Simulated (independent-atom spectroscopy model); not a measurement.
# X-ray reflectivity of Sn / SrTiO₃

Simulated: specular X-ray reflectivity by Parratt recursion with Névot-Croce roughness and Henke factors; no beam divergence or background; θ is the grazing angle of incidence, not 2θ. Photon energy 8047.8 eV; layers from the top.

```
 layer  density (g/cm³)  thickness (nm)  roughness of its top (nm)
    Sn             7.03            4.08                       0.71
SrTiO₃             5.12       substrate                       0.98
```

| θ (°) | log₁₀ R |
| --- | --- |
| 0.1 | -0.03 |
| 0.15 | -0.04 |
| 0.2 | -0.07 |
| 0.25 | -0.10 |
| 0.3 | -0.18 |
| 0.35 | -0.75 |
| 0.4 | -1.08 |
| 0.45 | -1.32 |
| 0.5 | -1.54 |
| 0.55 | -1.73 |
| 0.6 | -1.92 |
| 0.65 | -2.11 |
| 0.7 | -2.29 |
| 0.75 | -2.48 |
| 0.8 | -2.67 |
| 0.85 | -2.86 |
| 0.9 | -3.05 |
| 0.95 | -3.24 |
| 1 | -3.42 |
| 1.05 | -3.59 |
| 1.1 | -3.74 |
| 1.15 | -3.88 |
| 1.2 | -4.01 |
| 1.25 | -4.12 |
| 1.3 | -4.22 |
| 1.35 | -4.32 |
| 1.4 | -4.42 |
| 1.45 | -4.52 |
| 1.5 | -4.63 |
| 1.55 | -4.74 |
| 1.6 | -4.86 |
| 1.65 | -4.98 |
| 1.7 | -5.11 |
| 1.75 | -5.24 |
| 1.8 | -5.38 |
| 1.85 | -5.52 |
| 1.9 | -5.66 |
| 1.95 | -5.81 |
| 2 | -5.95 |
| 2.05 | -6.09 |
| 2.1 | -6.23 |
| 2.15 | -6.37 |
| 2.2 | -6.50 |
| 2.25 | -6.64 |
| 2.3 | -6.78 |
| 2.35 | -6.91 |
| 2.4 | -7.05 |
| 2.45 | -7.19 |
| 2.5 | -7.33 |
| 2.55 | -7.48 |
| 2.6 | -7.62 |
| 2.65 | -7.77 |
| 2.7 | -7.92 |
| 2.75 | -8.07 |
| 2.8 | -8.23 |
| 2.85 | -8.39 |
| 2.9 | -8.55 |
| 2.95 | -8.71 |
| 3 | -8.87 |

The reflectivity stays below one half from 0.35° on. Away from its ends the grid shows no minima deeper than 0.02 in log₁₀ R, and log₁₀ R is -8.9 at 3°.
